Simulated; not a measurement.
TlI:
```cif
data_ITl
_chemical_formula_sum 'Tl1 I1'
_space_group_name_H-M_alt 'P 1'
_space_group_IT_number 1
_cell_length_a 4.24541
_cell_length_b 4.24541
_cell_length_c 4.24541
_cell_angle_alpha 90.000
_cell_angle_beta 90.000
_cell_angle_gamma 90.000
loop_
_space_group_symop_operation_xyz
  'x, y, z'
loop_
_atom_site_label
_atom_site_type_symbol
_atom_site_fract_x
_atom_site_fract_y
_atom_site_fract_z
_atom_site_occupancy
Tl1 Tl 0.00000 0.00000 0.00000 1
I1 I 0.50000 0.50000 0.50000 1
```

Relaxed with r²SCAN+D4.

Give the optical modes at the zone centre with their infrared and Raman activity from DFPT, r²SCAN+D4 in a plane-wave PAW code.

Transverse frequencies, without the LO–TO term; a row sums one degenerate level.

```
ω (cm⁻¹)  degeneracy  IR ((D/Å)²/amu)  Raman (Å⁴/amu)  activity  symmetry
--------  ----------  ---------------  --------------  --------  --------
25                 3             4.17               0        IR       T1u
```

How high does the top mode go among those that the LO–TO term moves?

83 cm⁻¹ for q along x.

Space group Pm-3m (CsCl type). The first step of the workflow began from a Materials Project structure, measured or hypothetical; the Crystallography Open Database files this formula in space group No. 221, but the cells were not matched. Its standing as an ambient phase is unchecked. Symmetry was held in the r²SCAN+D4 relaxation; phonons on a q-mesh show no instability. Scalar-relativistic: spin–orbit coupling is off unless named, which matters more the heavier the elements.

Potentials: the later of the program's two PAW sets.
